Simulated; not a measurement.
The relaxed structure here is a generated cell of HfN: the first start was made by a random draw of sites in a space group, and the end was not matched to a known phase here, so it may be hypothetical. Known forms of HfN include space group No. 225.

A relaxed structure of HfN. These are PBE (plane waves to 420 eV, PAW, scalar-relativistic) values and carry that method's errors.

```cif
data_Hf2N2
_chemical_formula_sum 'Hf2 N2'
_space_group_name_H-M_alt 'P 1'
_space_group_IT_number 1
_cell_length_a 3.48388
_cell_length_b 3.48388
_cell_length_c 5.58825
_cell_angle_alpha 90.000
_cell_angle_beta 90.000
_cell_angle_gamma 120.000
loop_
_space_group_symop_operation_xyz
  'x, y, z'
loop_
_atom_site_label
_atom_site_type_symbol
_atom_site_fract_x
_atom_site_fract_y
_atom_site_fract_z
_atom_site_occupancy
Hf1 Hf 0.00000 0.00000 0.77105 1
Hf2 Hf 0.00000 0.00000 0.22895 1
N1 N 0.66667 0.33333 0.00000 1
N2 N 0.33333 0.66667 0.00000 1
```

Question: Determine the symmetry and give the standard cell with its independent sites.

Answer: Space group P6/mmm (No. 191); a = b = 3.484 Å, c = 5.588 Å, α = β = 90.00°, γ = 120.00°

| atom | site | symmetry | x | y | z |
|---|---|---|---|---|---|
| Hf | 2e | 6mm | 0.0000 | 0.0000 | 0.2290 |
| N | 2c | -6m2 | 0.3333 | 0.6667 | 0.0000 |

Question: Give the shortest distances between elements (the closest pairs, up to four, under 3.6 Å).

Answer: N–N 2.01 Å; Hf–N 2.38 Å; Hf–Hf 2.56 Å.

```json
{
 "volume_per_atom": "14.68 Å³",
 "band_gap": "zero (metallic)",
 "Density of states at the Fermi level": "about 0.81 states/eV/atom (0.05 eV Fermi–Dirac broadening, 15×15×9 k-mesh)"
}
```

No spin polarisation in the result.

The run could not lower the symmetry of its start; a shaken copy of this end point relaxes with PBE to Fmm2 (No. 42), 0.93 eV/atom lower.
